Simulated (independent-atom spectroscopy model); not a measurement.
Calculated: specular X-ray reflectivity by Parratt recursion with Névot-Croce roughness and Henke factors; no beam divergence or background; θ is the grazing angle of incidence, not 2θ. Photon energy 10000 eV (λ = 1.2398 Å).

Q: A film of InP lies on SrTiO₃ (density 5.12 g/cm³, roughness 0.61 nm). What thickness, density and surface roughness give this curve?

(θ (°), log₁₀ R): (0.090, -0.02), (0.130, -0.04), (0.170, -0.06), (0.210, -0.12), (0.250, -1.28), (0.290, -1.09), (0.330, -2.00), (0.370, -1.82), (0.410, -1.96), (0.450, -2.53), (0.490, -2.65), (0.530, -2.52), (0.570, -2.76), (0.610, -3.24), (0.650, -3.16), (0.690, -3.08), (0.730, -3.33), (0.770, -3.75), (0.810, -3.62), (0.850, -3.55), (0.890, -3.80), (0.930, -4.17), (0.970, -4.05), (1.010, -3.97), (1.050, -4.20), (1.090, -4.55), (1.130, -4.45), (1.170, -4.37), (1.210, -4.57), (1.250, -4.91), (1.290, -4.84), (1.330, -4.75), (1.370, -4.93), (1.410, -5.25), (1.450, -5.22), (1.490, -5.12), (1.530, -5.27), (1.570, -5.58), (1.610, -5.59), (1.650, -5.50)

A: The curve was made with thickness 21.5 nm, density 4.18 g/cm³ and roughness 0.51 nm. In a fit the fringe spacing fixes the thickness, the fringe contrast the density (the film is lighter than the substrate, whose critical angle can dominate), and the decay at high angle the roughness. Three successive clear minima on this grid, from 1.25° to 1.61°, give λ/(2Δsin θ) ≈ 20 nm without a refraction correction.
